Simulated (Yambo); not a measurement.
Yambo run on a free-standing BN monolayer (symmetry P-6m2, slab cell 13.0 Å high). The wavefunctions are PBEsol (Quantum ESPRESSO, PseudoDojo norm-conserving, 84 Ry, no spin-orbit coupling) ones on a 12×12×1 mesh (4 occupied bands); a = b = 2.505 Å, c = 13.000 Å, α = β = 90.00°, γ = 120.00°.

Yambo input:

```
rim_cut
gw0
dyson
el_el_corr
HF_and_locXC
ppa
em1d
rim_w
RandQpts= 1000000
RandGvec= 2 Ry
CUTGeo= "slab z"
EXXRLvcs= 84 Ry
VXCRLvcs= 336 Ry
Chimod= "HARTREE"
% BndsRnXp
 1 | 62 |
%
NGsBlkXp= 8 Ry
% LongDrXp
 1.0 | 1.0 | 0.0 |
%
RandGvecW= 1000 mRy
PPAPntXp= 40 eV
% GbndRnge
 1 | 62 |
%
GTermKind= "BG"
DysSolver= "n"
ExtendOut
% QPkrange
 19 | 19 | 4 | 5 |
%
```

k points by index: 19 = K.

The o-*.qp file then holds:

```
#    K-point    Band    Eo [eV]    E [eV]    E-Eo [eV]    Vxc [eV]    Vnlxc [eV]    Sc|Eo [eV]    Sc|E [eV]    dSc/dw|Eo [eV]    Re(Z)    Im(Z)
#
    19    4    0.000000    -1.229397    -1.229397    -16.46535    -19.91284    1.947691    2.218088    -5.984511    0.819720    -0.001157
    19    5    4.652020    6.114711    1.462691    -10.94035    -5.644487    -3.560980    -3.833170    -5.063339    0.843116    -0.001094
```
(The two width columns are left out.) Convergence of these settings isn't established.

Geometry relaxed with PBEsol.
